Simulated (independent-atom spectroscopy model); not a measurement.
CmSi₂: electron backscattering and penetration

Material: CmSi₂, density 9.346 g/cm³ (from a cell in the Crystallography Open Database). Simulated by single-scattering Monte Carlo in a thick homogeneous target (6000 tracks per energy, so values carry statistical noise): Dirac partial-wave elastic cross sections of free atoms and continuous slowing down by the Joy-Luo formula, without straggling or secondary electrons. Tracks are followed down to 3 % of the beam energy or 100 eV, whichever is larger.

Beam tilt 70° from the normal.

| beam (keV) | backscatter coefficient | mean exit energy / beam energy | depth holding 99 % of tracks (nm) | median deposition depth (nm) | radius holding 90 % of exits (nm) |
| --- | --- | --- | --- | --- | --- |
| 2 | 0.61 | 0.76 | 33 | 6.6 | 20 |
| 7 | 0.64 | 0.82 | 190 | 44 | 110 |
| 25 | 0.67 | 0.85 | 1300 | 340 | 700 |

Run: 0.53 s of CPU time on 1 thread of Intel(R) Xeon(R) Processor @ 2.60GHz (shared host), peak memory 0.87 GiB.
